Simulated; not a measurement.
A starting guess for Si$_{2}$Mo:

```
CELL_PARAMETERS angstrom
      0.00000     4.05787     4.19698
      2.35606     0.00000     4.19698
      2.35606     4.05787     0.00000
ATOMIC_POSITIONS crystal
  Si 0.66350 0.33650 0.66350
  Si 0.33650 0.66350 0.33650
  Si 0.58650 0.91350 0.58650
  Si 0.91350 0.58650 0.91350
  Mo 0.00000 0.00000 0.00000
  Mo 0.25000 0.25000 0.25000
```

Task: What pressure and largest force component does the unnamed program at the PBE level (PAW) find here?

Result: 4.4 GPa and 0.02 eV/Å.

Task: Cell and atoms are relaxed under the start's symmetry. What changes?

Result: The volume grows by 1.3 % and the energy changes by -23 meV/atom; space group Fddd. Structure at the end of this first relaxation, on a coarse k-mesh:
```
CELL_PARAMETERS angstrom
      0.00000     4.02940     4.37789
      2.30448     0.00000     4.37789
      2.30448     4.02940     0.00000
ATOMIC_POSITIONS crystal
  Si 0.66353 0.33647 0.66353
  Si 0.33647 0.66353 0.33647
  Si 0.58647 0.91353 0.58647
  Si 0.91353 0.58647 0.91353
  Mo 0.00000 0.00000 0.00000
  Mo 0.25000 0.25000 0.25000
```

The start of the workflow was typed in or built on a structure type; neither database checked (COD, Materials Project) lists it. It is not the phase usual at ambient conditions (space group No. 139). Symmetry was held in the PBE relaxation; whether a distortion lowers the energy is not shown. The run is not spin-polarised.

Potentials: the earlier of the program's two PAW sets.
